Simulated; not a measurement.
# Ni₃Ge and its competing phases

Computed with DFT PBE, scalar-relativistic, plane waves, PAW. Settings: cutoff 420 eV, Γ-centred meshes spaced at most about 0.3 Å⁻¹, and about 0.25 Å⁻¹ or finer for metals (2π included), Gaussian smearing. No spin polarisation.

Formation energies are uncorrected and refer to the elements' standard structures at the same level.

Temperature and zero-point effects are left out.

The competitors are the elements and 8 reference phases of this chemical system (from databases or known types: Ni19Ge12, Ni2Ge, Ni3Ge, Ni5Ge3, Ni7Ge4, NiGe, NiGe2, NiGe3), relaxed at the same level; other known phases may be missing.

The candidate was reached from: random cell.

```xyz
4
Lattice="-2.3778 2.3778 2.3778 2.3778 -2.3778 2.3778 2.3778 2.3778 -2.3778" Properties=species:S:1:pos:R:3 pbc="T T T"
Ni    2.3778    0.0000    0.0000
Ni    0.0000    2.3778    0.0000
Ni    0.0000    0.0000    2.3778
Ge    0.0000    0.0000    0.0000
```

Problem. Is it stable, and against what?

Solution. Not the lowest form: another structure of the same formula lies lower. Its formation energy is 0.335 eV/atom. The lowest competing phase at this composition is this:

```
phase      space group             source  share of atoms  ΔE_f (eV/atom)
Ni3Ge  Pm-3m (No. 221)  Materials Project          1.0000          -0.285
```

The candidate lies 0.62 eV/atom above this phase. The candidate matches no cell in the subsets of the Crystallography Open Database and the Materials Project at hand. A phase this far over the hull is unlikely to be made.
